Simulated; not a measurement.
Input:

Input:
```yaml
crystal:
  lattice:
    - [4.5114558863, 0.0, 0.0]
    - [-2.2557279431, 3.9070354056, 0.0]
    - [0.0, 0.0, 8.0954433633]
  atoms:
    - { symbol: Ba, position: [0.6666666667, 0.3333333333, 0.6840081028] }
    - { symbol: Ba, position: [0.3333333333, 0.6666666667, 0.3159918972] }
    - { symbol: H, position: [0.6666666667, 0.3333333333, 0.3567453891] }
    - { symbol: H, position: [0.3333333333, 0.6666666667, 0.6432546109] }
    - { symbol: H, position: [0.0, 0.0, 0.5] }
    - { symbol: I, position: [0.0, 0.0, 0.0] }
kpoints:
  mp_grid: { grid: [7, 7, 4] }
hamiltonian:
  xc: r2scan
  pseudopotentials: { kind: paw }
scf:
  occupations: { method: gaussian, width: 0.01 }
relax:
  f_tol: 0.01
  max_steps: 60
  cell: { stress_tol: 0.008 }
output: { eigenvalues: true }
```

Output (shortened):

```
Pseudopotential: Ba, paw, valence charge 10
Pseudopotential: H, paw, valence charge 1
Pseudopotential: I, paw, valence charge 17
Functional definition: r2SCAN
Crystal: 6 atoms, lattice volume = 142.694 Å³
Basis set: ecut = 500 eV, 3611 PW (Γ), exchange–correlation on 144×144×240 points (64 copies of the dense FFT grid, shifted against one another)
Bands: 26, of which v1, the nominal top of the filled ones, is band 20 counted from 1 (19 counted from 0)
Symmetry: 12 space group operations
Space group: P-3m1 (ITA 164), of the structure as read, at distance tolerance 5.2e-5 Å
k-points: 28 of 196
SCF iter   1: F=—  HF=-19511.027497 eV  |F-HF|=—  |Δ(HF+E_count)|=         —  Δρ=4.29e-3  dr2=3.60e-2  dr2_τ=7.30e-3  ethr=1.77e-3  ⟨swp⟩=10.1  Hψ=4395  notcnv=0  defer=1
preconditioner: auto → Resta (q_TF=auto, 2.207 Å⁻¹)
SCF iter   2: F=—  HF=-19511.123854 eV  |F-HF|=—  |Δ(HF+E_count)|=   9.64e-2  Δρ=2.29e-3  dr2=9.72e-3  dr2_τ=3.51e-4  ethr=8.99e-5  ⟨swp⟩=3.7  Hψ=1673  notcnv=0  defer=40
SCF iter   3: F=—  HF=-19511.121974 eV  |F-HF|=—  |Δ(HF+E_count)|=   1.88e-3  Δρ=5.78e-4  dr2=3.64e-4  dr2_τ=3.18e-5  ethr=2.43e-5  ⟨swp⟩=3.7  Hψ=1449  notcnv=0  defer=40
SCF iter   4: F=—  HF=-19511.122031 eV  |F-HF|=—  |Δ(HF+E_count)|=   5.72e-5  Δρ=2.40e-4  dr2=4.58e-5  dr2_τ=4.68e-6  ethr=9.09e-7  ⟨swp⟩=2.0  Hψ=1374  notcnv=0  defer=40
SCF iter   5: F=—  HF=-19511.122035 eV  |F-HF|=—  |Δ(HF+E_count)|=   4.39e-6  Δρ=3.99e-5  dr2=2.15e-6  dr2_τ=9.95e-8  ethr=1.14e-7  ⟨swp⟩=2.0  Hψ=1027  notcnv=0  defer=40
SCF iter   6: F=—  HF=-19511.122036 eV  |F-HF|=—  |Δ(HF+E_count)|=   1.23e-6  Δρ=1.44e-5  dr2=3.06e-7  dr2_τ=9.48e-9  ethr=5.39e-9  ⟨swp⟩=2.0  Hψ=1245  notcnv=0  defer=40
SCF iter   7: F=-19511.122036 eV  HF=-19511.122036 eV  |F-HF|=7.71e-10  |Δ(HF+E_count)|=   2.12e-9  Δρ=1.69e-6  dr2=6.10e-9  dr2_τ=4.67e-10  ethr=2.50e-10  ⟨swp⟩=12.5  Hψ=3826  notcnv=0
SCF 1 converged in 7 iterations: F = -19511.122036 eV  dr2 = 6.10e-9
relax step   1: F+E_penalty+E_count = -19511.12203638 eV  Δ(F+E_penalty+E_count) = +0.000e0 eV  max|allowed force component| = 4.336e-3 eV/Å  Δτ_max = 0.0000 Å  P = -0.003 GPa  Ω = 142.694 Å³  (7 SCF iters, dr2 threshold 1.00e-7 eV, accepted)
Crystal: 6 atoms, lattice volume = 142.694 Å³
iter 1 solved again at ethr=1.41e-6 eV; its pass at ethr=3.10e-3 eV (dr2=5.65e-4 eV) is discarded
SCF iter   1: F=—  HF=-19511.122073 eV  |F-HF|=—  |Δ(HF+E_count)|=         —  Δρ=1.82e-6  dr2=6.11e-9  dr2_τ=5.37e-10  ethr=1.41e-6  ⟨swp⟩=3.2  Hψ=6497  notcnv=0
preconditioner: auto → Resta (q_TF=auto, 2.207 Å⁻¹)
SCF iter   2: F=—  HF=-19511.122036 eV  |F-HF|=—  |Δ(HF+E_count)|=   3.67e-5  Δρ=1.05e-6  dr2=1.92e-9  dr2_τ=4.77e-10  ethr=1.53e-11  ⟨swp⟩=3.5  Hψ=1953  notcnv=0
SCF iter   3: F=—  HF=-19511.122036 eV  |F-HF|=—  |Δ(HF+E_count)|=  3.93e-10  Δρ=4.09e-7  dr2=3.05e-10  dr2_τ=1.05e-11  ethr=4.81e-12  ⟨swp⟩=2.5  Hψ=979  notcnv=0
SCF iter   4: F=—  HF=-19511.122036 eV  |F-HF|=—  |Δ(HF+E_count)|=  2.44e-10  Δρ=9.87e-8  dr2=1.76e-11  dr2_τ=5.26e-13  ethr=1.00e-12  ⟨swp⟩=2.0  Hψ=905  notcnv=0
SCF iter   5: F=—  HF=-19511.122036 eV  |F-HF|=—  |Δ(HF+E_count)|=  1.09e-11  Δρ=3.08e-8  dr2=1.86e-12  dr2_τ=3.34e-13  ethr=1.00e-12  ⟨swp⟩=1.0  Hψ=728  notcnv=0
SCF iter   6: F=-19511.122036 eV  HF=-19511.122036 eV  |F-HF|=7.28e-12  |Δ(HF+E_count)|=    0.00e0  Δρ=1.27e-8  dr2=2.12e-13  dr2_τ=6.01e-14  ethr=1.00e-12  ⟨swp⟩=5.8  Hψ=3247  notcnv=0
SCF 2 converged in 6 iterations: F = -19511.122036 eV  dr2 = 2.12e-13
relax step   2: F+E_penalty+E_count = -19511.12203638 eV  Δ(F+E_penalty+E_count) = -2.106e-9 eV  max|allowed force component| = 4.315e-3 eV/Å  Δτ_max = 0.0000 Å  P = -0.003 GPa  Ω = 142.694 Å³  stress off target by 7.18e-3 GPa  SCF on the basis re-selected at …
basis re-selected at this cell: Δ(F+E_penalty+E_count) = -2.106e-9 eV, ΔP =  0.000 GPa vs the last step
the relaxation is at rest under the 12 symmetry operations that the run kept from its start: a minimum is not shown …
SCF converged after 6 iterations
Stability not checked: this state was not tested for a lower state beside it, because too few of the mixer's solves of this state at the end of the SCF gave a …
Free energy (F): -19511.122036 eV
Harris-Foulkes:  -19511.122036 eV  (|F-HF|=7.28e-12)
Internal energy: -19511.122036 eV  (E = F + TS)
E sigma→0 (E₀):  -19511.122036 eV
Fermi energy:    7.789160 eV
--- Per-component energies (eV) ---
  E_band       = -526.846675
  E_kinetic    = 566.275318
  E_local      = -2844.613537  (includes V_loc(G=0)·N_el)
  E_nonlocal   = 25.292018
  E_hartree    = 1338.736063
  E_xc         = -463.731439
  E_vxc        = -473.688371  (∫ρ·V_xc dr)
  E_paw        = -15344.042670  (= ΣΔE_a)
  E_vpaw       = -501.400249  (= ΣTr[D̂ρ^β])
  E_aug_tail   = -0.001249  (compensation charges beyond the density's cutoff)
  E_vtau       = 23.817278  (kinetic-family band-sum trace: ∫τ·v_τ [+ j·A + Jᵃ·Aᵃ] dr)
  E_ewald      = -2789.250425
  E_core_change = 0.213885  (= ΣΔE_core)
  E_smearing   =  0.000000  (= −TS)
  E_closure    =  0.000000  (closes the sum)
  Σ components = -19511.122036   (vs F -19511.122036, Δ=0.00e0)
  [band-id]    e_kinetic+e_local+e_nonlocal+2·e_hartree+e_vxc+e_vpaw+e_augmentation_tail+e_vtau = -526.846667   (vs E_band -526.846675, Δ=8.85e-6)
--- Forces (eV/Å), atoms counted from 1 ---
  atom   1  Ba     0.00000000     0.00000000    -0.00020489
  atom   2  Ba     0.00000000     0.00000000     0.00020489
  atom   3  H      0.00000000     0.00000000    -0.00431451
  atom   4  H      0.00000000     0.00000000     0.00431451
  atom   5  H      0.00000000     0.00000000     0.00000000
  atom   6  I      0.00000000     0.00000000     0.00000000
  max |Σ_I F_I| component: 1.86e-17 eV/Å
--- Stress (GPa, compression-positive) ---
       -0.007184       0.000000       0.000000
        0.000000      -0.007184       0.000000
        0.000000       0.000000       0.005229
  P = ⅓ Tr σ = -0.0030 GPa (-0.030 kbar)
--- Band table (eV; the first three rows and the last of 28) ---
  k-point 0: bands = ["-39.6955", "-39.6932", "-39.6932", "-39.6732", "-39.6732", "-21.5891", "-21.4942", "-7.4753", "-6.2323", "-6.2323", "-6.2174", "-6.2080", "-6.1065", "-6.1065", "2.7201", "2.9430", "4.1127", "4.1127", "4.1942", "6.3581", "9.6371", …
  k-point 1: bands = ["-39.6954", "-39.6932", "-39.6932", "-39.6732", "-39.6732", "-21.5884", "-21.4950", "-7.4124", "-6.5811", "-6.2329", "-6.2329", "-6.1059", "-6.1059", "-5.8951", "2.2857", "3.4370", "4.1053", "4.1053", "4.1952", "6.3720", "9.5930", …
  k-point 2: bands = ["-39.6955", "-39.6932", "-39.6932", "-39.6732", "-39.6732", "-21.5877", "-21.4957", "-7.3245", "-6.7831", "-6.2335", "-6.2335", "-6.1052", "-6.1052", "-5.7689", "2.0783", "3.7092", "4.0979", "4.0979", "4.1935", "6.3887", "9.5146", …
  k-point 27: bands = ["-39.6953", "-39.6932", "-39.6932", "-39.6731", "-39.6730", "-21.5179", "-21.5009", "-7.0817", "-6.7404", "-6.6347", "-6.5429", "-6.2309", "-6.2024", "-5.9553", "2.8497", "3.1738", "3.1972", "4.4732", "4.5370", "4.5856", "9.9409", …
--- Relaxed structure (1 steps of the walk, 1 accepted, 1 SCFs on fresh bases) ---
  F+E_penalty+E_count = -19511.12203638 eV   max|allowed force component| = 4.315e-3 eV/Å   (the final SCF, on the basis selected at the relaxed cell)
  cell:  # Å, volume = 142.6937 Å³
    - [4.511455886306559, -2.8867469345865213e-11, 0.0]
    - [-2.2557279431282793, 3.9070354056087537, 0.0]
    - [0.0, 0.0, 8.0954433633]
  atoms:
    - { symbol: Ba, position: [0.6666666666666666, 0.3333333333333333, 0.6840081028000001] }
    - { symbol: Ba, position: [0.33333333333333337, 0.6666666666666667, 0.31599189720000004] }
    - { symbol: H, position: [0.6666666666666666, 0.3333333333333333, 0.35674538910000003] }
    - { symbol: H, position: [0.33333333333333337, 0.6666666666666667, 0.6432546109000001] }
    - { symbol: H, position: [0.0, 0.0, 0.5000000000000001] }
    - { symbol: I, position: [0.0, 0.0, 0.0] }
```

Cost: very roughly 40 core-seconds on shared cores.

The workflow started from a Materials Project entry (that database holds measured and hypothetical structures alike); the Crystallography Open Database copy checked does not list it. Its standing as an ambient phase is unchecked. The cell was relaxed with r²SCAN under the symmetry of its start; its stability against distortions is not shown here. Spin–orbit coupling is left out wherever it is not named.

Potentials: the later of the program's two PAW sets.

The program is a plane-wave DFT code.
